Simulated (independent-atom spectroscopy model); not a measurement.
Model calculation of the refractive index n = 1 − δ + i β from Henke atomic scattering factors, independent atoms; the tables cover 30 eV to 30 keV.

The intended calculation: Na₃ScF₆, density 2.961 g/cm³, photon energy 6930.3 eV.

Question: This was typed. What does the program do?

```yaml
formula: Na3ScF6
density: 2.961   # g/cm3
photon_energy: 6.9303   # eV
```

Answer: It refuses the input: photon energy outside the tables. The energy was typed in keV where eV is read. The sound input gives δ = 1.227e-05 and β = 3.391e-07.
